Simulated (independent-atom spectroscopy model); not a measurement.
# Microprobe k-ratios of Ba₅In₄Bi₅

Material: Ba₅In₄Bi₅, density 6.829 g/cm³ (from a DFT-relaxed cell). Simulated microprobe data: single-scattering Monte Carlo (8000 tracks, Dirac elastic cross sections, Joy-Luo stopping), k-ratios against notional pure-element standards, absorption on the way out, no fluorescence or Coster-Kronig feeding. H to Be give no line.

Beam 20 keV at normal incidence, take-off angle 40°.

```csv
line,mass share (%),k-ratio,k / mass fraction,escaping fraction,mean depth (nm)
Ba Lα,31.3,0.268,0.85,0.74,380
In Lα,21.0,0.170,0.81,0.63,400
Bi Mα,47.7,0.429,0.90,0.65,420
```

Run: 0.91 s of CPU time on 1 thread of Intel(R) Xeon(R) Processor @ 2.60GHz (shared host), peak memory 0.87 GiB. The time includes the standards where they had not yet been cached.
